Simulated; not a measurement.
In PBEsol in a plane-wave PAW code, TiAlB in the orthorhombic phase (Cmcm; Al on 4c, B on 4c, Ti on 4c) relaxes to a = 3.250 Å, b = 14.572 Å, c = 3.037 Å. Against the elements it lies at -0.66 eV/atom, with no fitted shifts.

Electronic character: metallic (no gap).

The bulk modulus is 148 GPa.

The start of the workflow was typed in or built on a structure type; neither database checked (COD, Materials Project) lists it. Whether it is the stable phase at ambient conditions was not checked. Symmetry was held in the PBEsol relaxation; whether a distortion lowers the energy is not shown. No spin polarisation was allowed. The references are the lowest solids computed at this level, not always the standard phases.

Potentials: the earlier of the program's two PAW sets. The files were generated under PBE; for other functionals the program regenerates the frozen cores, and for LDA and PBEsol the local potential too.
